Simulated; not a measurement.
HgO:
```cif
data_Hg4O4
_chemical_formula_sum 'Hg4 O4'
_space_group_name_H-M_alt 'Pnma'
_space_group_IT_number 62
_space_group_name_Hall '-P 2ac 2n'
_cell_length_a 6.58147
_cell_length_b 5.38607
_cell_length_c 3.47691
_cell_angle_alpha 90.000
_cell_angle_beta 90.000
_cell_angle_gamma 90.000
loop_
_atom_site_label
_atom_site_type_symbol
_atom_site_symmetry_multiplicity
_atom_site_Wyckoff_symbol
_atom_site_fract_x
_atom_site_fract_y
_atom_site_fract_z
_atom_site_occupancy
Hg1 Hg 4 c 0.38552 0.25000 0.25024 1
O1 O 4 c 0.13620 0.25000 0.91482 1
```

Relaxed with LDA.

### Question
Which orbitals make up the states near the band edges in plane-wave PAW LDA?

### Answer
Top 1 eV of the valence band: O 2p 77 %, Hg 5d 17 %. Bottom 1 eV of the conduction band: O 2p 41 %, Hg 6s 28 %, Hg 5d 17 %, O 2s 9 %. Projections are on Löwdin-orthogonalised atomic valence shells; empty p or d shells of many metals are not among them.

### Question
Tabulate the density of states.

### Answer
States/eV per cell of 8 atoms, in 0.25 eV bins, energy from the valence-band maximum.

```
E (eV)  total  Hg 5d  O 2p  Hg 6s
------  -----  -----  ----  -----
-7.85    5.00   2.87  1.82   0.25
-7.60    3.01   1.67  1.11   0.14
-7.35    4.81   2.67  1.72   0.22
-7.10    7.11   4.75  1.80   0.33
-6.85   11.49   7.84  2.90   0.40
-6.60   13.12  10.35  2.43   0.25
-6.35    5.95   4.63  1.13   0.11
-6.10   17.18  13.97  2.50   0.54
-5.85   16.65  14.42  1.78   0.31
-5.60   10.81   9.75  0.86   0.11
-5.35   20.14  19.28  0.62   0.11
-5.10   34.74  33.91  0.48   0.10
-4.85    6.20   5.74  0.24   0.03
-4.60    0.43   0.36  0.03   0.01
-4.35    0.01   0.00  0.00   0.00
-4.10    3.03   0.88  1.12   0.84
-3.85    7.19   2.28  2.95   1.64
-3.60    7.35   2.49  2.87   1.69
-3.35    7.46   2.39  3.10   1.66
-3.10    5.07   1.56  2.17   1.14
-2.85    3.61   0.98  1.83   0.68
-2.60    5.00   1.03  3.17   0.62
-2.35    6.26   1.02  4.54   0.43
-2.10    8.57   1.31  6.56   0.33
-1.85    8.51   1.28  6.62   0.27
-1.60    4.49   0.69  3.29   0.32
-1.35    4.11   0.75  2.74   0.45
-1.10    4.99   0.82  3.63   0.35
-0.85    7.18   1.19  5.41   0.36
-0.60    6.52   1.07  4.99   0.29
-0.35    4.66   0.80  3.63   0.15
-0.10    1.99   0.36  1.56   0.05
0.15     0.00   0.00  0.00   0.00
0.40     0.00   0.00  0.00   0.00
0.65     0.00   0.00  0.00   0.00
0.90     0.00   0.00  0.00   0.00
1.15     0.02   0.00  0.01   0.00
1.40     0.70   0.16  0.32   0.15
1.65     0.71   0.13  0.29   0.19
1.90     0.78   0.12  0.31   0.25
2.15     0.96   0.13  0.37   0.33
2.40     1.14   0.13  0.43   0.42
2.65     1.28   0.13  0.45   0.51
2.90     1.92   0.18  0.64   0.80
3.15     2.54   0.19  0.74   1.10
3.40     2.84   0.19  0.77   1.18
3.65     3.47   0.21  0.91   1.32
3.90     3.50   0.20  0.93   1.35
4.15     3.53   0.22  1.00   1.41
4.40     3.09   0.20  0.92   1.23
4.65     2.99   0.19  0.94   1.22
4.90     1.77   0.10  0.51   0.68
5.15     0.75   0.04  0.19   0.25
5.40     0.81   0.03  0.16   0.20
5.65     2.78   0.08  0.53   0.58
5.90     5.34   0.11  0.82   0.79
```

The workflow started from a Materials Project entry (that database holds measured and hypothetical structures alike); the Crystallography Open Database files this formula in space group No. 62, but the cells were not matched. Its standing as an ambient phase is unchecked. The LDA relaxation kept the symmetry of its start; whether a distortion lowers the energy is not shown. A crystal of weakly bound chains computed without a dispersion correction: the cell and the soft elastic constants depend strongly on that. Scalar-relativistic: spin–orbit coupling is off unless named, which matters more the heavier the elements.

Potentials: the later of the program's two PAW sets.
